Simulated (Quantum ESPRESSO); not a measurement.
Field gradients of Li2AlBH8 from a PBE PAW density (pw.x of a modified build of Quantum ESPRESSO, JTH datasets) with the all-electron reconstruction of Petrilli and co-workers, 30 Ha, k-mesh 6×6×4 through Γ:

```
AlLi2BH8
1.0
    4.56952     0.00000     0.00000
   -2.28476     3.95732     0.00000
    0.00000     0.00000     8.23532
Li Al B H
2 1 1 8
Direct
  0.33333   0.66667   0.10630
  0.66667   0.33333   0.66691
  0.33333   0.66667   0.52257
  0.66667   0.33333   0.03246
  0.33333   0.66667   0.32689
  0.66667   0.33333   0.88390
  0.14734   0.29467   0.60252
  0.81359   0.18641   0.08111
  0.70533   0.85266   0.60252
  0.81359   0.62717   0.08111
  0.14734   0.85266   0.60252
  0.37283   0.18641   0.08111
```
The cell was made here from a computed Materials Project entry: one of 2 B replaced by Al, cell and atoms relaxed (PBE without dispersion, pw.x of Quantum ESPRESSO, symmetry kept). The parent is LiBH4 in P6₃mc; whether this form has been observed was not checked. The swapped cell is a model, not a known phase. Stability against distortions was not tested.

Vzz is the sum of three terms, each taken along its main axis: the smooth valence density, the ions (nucleus and frozen core) with the augmentation charges of all other spheres, and the all-electron minus smooth density in the atom's own sphere. The split hangs on the datasets.  Cores are frozen. Against all-electron runs on small test molecules, this scheme's |Vzz| missed by −7 % on Al, +19 % on B, −3 to +1 % on H.

| site | smooth valence density | ions and other spheres | own sphere | Vzz (a.u.) |
|---|---|---|---|---|
| Al (atom 3) | -0.014 | 0.008 | ___ | ___ |
| B (atom 4) | 0.049 | -0.030 | ___ | ___ |
| H1 (atom 5) | -0.209 | 0.342 | ___ | ___ |
| H2 (atom 6) | -0.397 | 0.626 | ___ | ___ |
| H3 (atoms 7, 9, 11) | -0.122 | 0.213 | ___ | ___ |
| H4 (atoms 8, 10, 12) | -0.322 | 0.497 | ___ | ___ |

Problem. Fill in the missing entries.

Solution. 
- Al (atom 3), own sphere: 0.069
- Al (atom 3), Vzz (a.u.): 0.062
- B (atom 4), own sphere: 0.016
- B (atom 4), Vzz (a.u.): 0.035
- H1 (atom 5), own sphere: 0.000
- H1 (atom 5), Vzz (a.u.): 0.133
- H2 (atom 6), own sphere: 0.000
- H2 (atom 6), Vzz (a.u.): 0.229
- H3 (atoms 7, 9, 11), own sphere: 0.000
- H3 (atoms 7, 9, 11), Vzz (a.u.): 0.090
- H4 (atoms 8, 10, 12), own sphere: -0.001
- H4 (atoms 8, 10, 12), Vzz (a.u.): 0.174
